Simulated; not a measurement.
# Is this Tl2B6Te stable against decomposition?

The calculation used DFT PBE, scalar-relativistic, plane waves, PAW. All cells share a 420 eV cutoff and Γ-centred k meshes spaced at most about 0.3 Å⁻¹ (about 0.25 or finer for metals, 2π included). No spin polarisation.

Formation energies are uncorrected and refer to the elements' standard structures at the same level.

These are static total energies at zero pressure. Spin–orbit coupling, which can matter for Te and Tl, is left out. The reference form of Te is held partly by dispersion forces, which this level lacks.

The competitors are the elements and 5 reference phases of this chemical system (from databases or known types: BTe, Tl2Te, Tl2Te3, Tl5Te3, TlTe), relaxed at the same level; other known phases may be missing.

The candidate was reached from: a relaxed cell, shaken at random and relaxed again.

```
Tl B Te
1.0
    -2.47618    2.47618    6.21695
     2.47618   -2.47618    6.21695
     2.47618    2.47618   -6.21695
Tl B Te
2 6 1
Direct
  0.25093 0.75093 0.50000
  0.75093 0.25093 0.50000
  0.32288 0.66782 0.00000
  0.66782 0.32288 0.00000
  0.59482 0.59482 0.00000
  0.39583 0.39583 0.00000
  0.66782 0.66782 0.34494
  0.32288 0.32288 0.65506
  0.02579 0.02579 0.00000
```

Task: Is it stable, and against what?

Result: Not stable. Its formation energy is 0.640 eV/atom. The lowest competing mixture at this composition is this:

```
phase    space group             source  share of atoms  ΔE_f (eV/atom)
    B              -            element          0.6667           0.000
Tl2Te  C2/c (No. 15)  Materials Project          0.3333          -0.300
```

The mixture lies at -0.100 eV/atom, and the candidate lies 0.74 eV/atom above it. The candidate matches no cell in the subsets of the Crystallography Open Database and the Materials Project at hand. The margin is far too high for a likely synthesis. It holds B–B units of three or more atoms (shortest 1.71 Å).
